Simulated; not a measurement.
Input file for the unnamed code:

Unnamed-code input:
```yaml
crystal:
  lattice:
    - [0.0, 1.92, 1.92]
    - [1.92, 0.0, 1.92]
    - [1.92, 1.92, 0.0]
  atoms:
    - { symbol: Ir, position: [0.0, 0.0, 0.0] }
kpoints:
  mp_grid: { grid: [15, 15, 15] }
basis: { xc_grid: 2 }
hamiltonian:
  xc: lda
  pseudopotentials: { kind: paw }
scf:
  occupations: { method: gaussian, width: 0.1 }
relax:
  f_tol: 0.02
  max_steps: 150
  cell: {}
output: { eigenvalues: true }
```

Output (shortened):

```
Relaxation: its limit of steps is 150 (relax.max_steps)
Pseudopotentials: kind: paw
Pseudopotential: Ir, paw, valence charge 17
Functional definition: SPW92
Crystal: 1 atoms, lattice volume = 14.156 Å³
Basis set: ecut = 420 eV, 283 PW (Γ), exchange–correlation on 40×40×40 points (8 copies of the dense FFT grid, shifted against one another)
Bands: 13, of which v1, the nominal top of the filled ones, is band 9 counted from 1 (8 counted from 0)
Symmetry: 48 space group operations
Space group: Fm-3m (ITA 225), of the structure as read, at distance tolerance 2.4e-5 Å
k-points: 120 of 3375
PAW frozen core: Ir, regenerated for the run's functional, and the local potential with it
Initial wavefunctions: pseudopotential atomic-orbital guess
Eigensolver: davidson
Functional: x = slater, c = lda
all-band conjugate gradients solve this SCF's bands
SCF 1 converged in 6 iterations: F = -11663.392925 eV  dr2 = 6.65e-10
relax step   1: F+E_penalty+E_count = -11663.39292528 eV  Δ(F+E_penalty+E_count) = +0.000e0 eV  max|allowed force component| = 0.000e0 eV/Å  Δτ_max = 0.0000 Å  P = -8.814 GPa  Ω = 14.156 Å³  (6 SCF iters, dr2 threshold 1.00e-7 eV, accepted)
density extrapolation: transplant  |δρ|_rms = 3.618e-2 e/Å³  SAD shift = 1.032e-1 e/Å³
Crystal: 1 atoms, lattice volume = 13.247 Å³
Basis set: ecut = 420 eV, 259 PW (Γ), exchange–correlation on 40×40×40 points (8 copies of the dense FFT grid, shifted against one another)
Initial density: handed on by an earlier stage of this run
Initial wavefunctions: those handed on with the density
SCF 2 converged in 4 iterations: F = -11663.367993 eV  dr2 = 2.36e-8
relax step   2: F+E_penalty+E_count = -11663.36799341 eV  Δ(F+E_penalty+E_count) = +2.493e-2 eV  max|allowed force component| = 0.000e0 eV/Å  Δτ_max = 0.0000 Å  P = +19.555 GPa  Ω = 13.247 Å³  energy of the carried Pulay correction = +2.503e-4 eV  (4 SCF …
density extrapolation: transplant  |δρ|_rms = 3.800e-2 e/Å³  SAD shift = 7.088e-2 e/Å³
Crystal: 1 atoms, lattice volume = 13.860 Å³
SCF 3 converged in 6 iterations: F = -11663.402014 eV  dr2 = 1.72e-12
relax step   3: F+E_penalty+E_count = -11663.40201419 eV  Δ(F+E_penalty+E_count) = -9.089e-3 eV  max|allowed force component| = 0.000e0 eV/Å  Δτ_max = 0.0000 Å  P = -0.789 GPa  Ω = 13.860 Å³  energy of the carried Pulay correction = +7.959e-5 eV  (6 SCF iters, accepted)
density extrapolation: transplant  |δρ|_rms = 3.678e-2 e/Å³  SAD shift = 3.163e-3 e/Å³
Crystal: 1 atoms, lattice volume = 13.832 Å³
SCF 4 converged in 2 iterations: F = -11663.402089 eV  dr2 = 5.61e-8
relax step   4: F+E_penalty+E_count = -11663.40208857 eV  Δ(F+E_penalty+E_count) = -7.438e-5 eV  max|allowed force component| = 0.000e0 eV/Å  Δτ_max = 0.0000 Å  P = +0.039 GPa  Ω = 13.832 Å³  energy of the carried Pulay correction = +8.733e-5 eV  (2 SCF …
Crystal: 1 atoms, lattice volume = 13.832 Å³
Initial wavefunctions: pseudopotential atomic-orbital guess (no wavefunctions were taken with the density)
SCF 5 converged in 5 iterations: F = -11663.401988 eV  dr2 = 3.95e-14
relax step   5: F+E_penalty+E_count = -11663.40198806 eV  Δ(F+E_penalty+E_count) = +1.005e-4 eV  max|allowed force component| = 0.000e0 eV/Å  Δτ_max = 0.0000 Å  P = +0.052 GPa  Ω = 13.832 Å³  stress off target by 5.20e-2 GPa  SCF on the basis re-selected at …
density extrapolation: transplant  |δρ|_rms = 3.685e-2 e/Å³  SAD shift = 1.985e-4 e/Å³
Crystal: 1 atoms, lattice volume = 13.834 Å³
SCF 6 converged in 2 iterations: F = -11663.401988 eV  dr2 = 2.23e-10
relax step   6: F+E_penalty+E_count = -11663.40198784 eV  Δ(F+E_penalty+E_count) = +2.196e-7 eV  max|allowed force component| = 0.000e0 eV/Å  Δτ_max = 0.0000 Å  P =  0.000 GPa  Ω = 13.834 Å³  energy of the carried Pulay correction = -5.071e-7 eV  (2 SCF …
Crystal: 1 atoms, lattice volume = 13.834 Å³
SCF 7 converged in 3 iterations: F = -11663.401990 eV  dr2 = 5.04e-12
relax step   7: F+E_penalty+E_count = -11663.40198958 eV  Δ(F+E_penalty+E_count) = -1.738e-6 eV  max|allowed force component| = 0.000e0 eV/Å  Δτ_max = 0.0000 Å  P = -0.001 GPa  Ω = 13.834 Å³  stress off target by 6.90e-4 GPa  SCF on the basis re-selected at …
SCF converged after 3 iterations
Stability not checked: this state was not tested for a lower state beside it, because too few of the mixer's solves of this state at the end of the SCF gave a …
Free energy (F): -11663.401990 eV
Harris-Foulkes:  -11663.401990 eV  (|F-HF|=3.64e-12)
Internal energy: -11663.396993 eV  (E = F + TS)
E sigma→0 (E₀):  -11663.399491 eV
Entropy (-TS):   -0.004996 eV (-4.996 meV/atom)
Fermi energy:    26.260327 eV
--- Per-component energies (eV) ---
  E_band       = -78.027492
  E_kinetic    = 624.711449
  E_local      = -1045.362235  (includes V_loc(G=0)·N_el)
  E_nonlocal   = 79.777902
  E_hartree    = 400.918298
  E_xc         = -267.035607
  E_vxc        = -300.684457  (∫ρ·V_xc dr)
  E_paw        = -8953.333761  (= ΣΔE_a)
  E_vpaw       = -238.306875  (= ΣTr[D̂ρ^β])
  E_aug_tail   = 0.000040  (compensation charges beyond the density's cutoff)
  E_ewald      = -2503.484682
  E_core_change = 0.411602  (= ΣΔE_core)
  E_smearing   = -0.004996  (= −TS)
  E_closure    = 0.000000  (closes the sum)
  Σ components = -11663.401990   (vs F -11663.401990, Δ=0.00e0)
--- Forces (eV/Å), atoms counted from 1 ---
  atom   1  Ir     0.00000000     0.00000000     0.00000000
  max |Σ_I F_I| component: 0.0 eV/Å
--- Stress (GPa, compression-positive) ---
       -0.000690       0.000000       0.000000
        0.000000      -0.000690       0.000000
        0.000000       0.000000      -0.000690
  P = ⅓ Tr σ = -0.0007 GPa (-0.007 kbar)
  The stress holds the Pulay correction. Without it, at fixed plane waves, as pw.x and ABINIT print it: P = -0.0461 GPa
  The stress includes an estimate of the error left by incomplete SCF convergence (largest component 0.0005 GPa).
--- Band table (eV; the first three rows and the last of 120) ---
  k-point 0: bands = ["-66.8192", "-23.1973", "-23.1973", "-23.1973", "14.8062", "22.1516", "22.1516", "22.1516", "24.9727", "24.9727", "39.7852", "45.3708", "45.3708"]
  k-point 1: bands = ["-66.8161", "-23.2360", "-23.2026", "-23.2026", "15.0101", "22.0422", "22.2395", "22.2395", "24.9142", "24.9142", "40.1402", "44.4860", "45.7129"]
  k-point 2: bands = ["-66.8072", "-23.3445", "-23.2174", "-23.2174", "15.5886", "21.7841", "22.4531", "22.4531", "24.8089", "24.8089", "41.0641", "42.8432", "46.6998"]
  k-point 119: bands = ["-66.7223", "-23.7853", "-23.7465", "-23.5131", "19.7306", "20.8030", "21.4891", "24.3772", "27.6240", "33.8613", "35.1641", "36.1969", "40.0177"]
  band table: 13 of 13 bands, residual norms ≤ 1.0e-3 eV
--- Relaxed structure (5 steps of the walk, 4 accepted, 2 SCFs on fresh bases) ---
  F+E_penalty+E_count = -11663.40198958 eV   max|allowed force component| = 0.000e0 eV/Å   (the final SCF, on the basis selected at the relaxed cell)
to start a new deck from the relaxed geometry:
  cell:  # Å, volume = 13.8338 Å³
    - [0.0, 1.9053334336019985, 1.9053334336019985]
    - [1.9053334336019985, 0.0, 1.9053334336019985]
    - [1.9053334336019985, 1.9053334336019985, 0.0]
  atoms:
    - { symbol: Ir, position: [0.0, 0.0, 0.0] }
```

Cost: around 10 core-seconds (rough) on shared cores.

The LDA relaxation kept the symmetry of its start. No spin polarisation was allowed. Scalar-relativistic: spin–orbit coupling is off unless named, which matters more the heavier the elements.

Potentials: the later of the program's two PAW sets.

The unnamed code is a plane-wave DFT program.
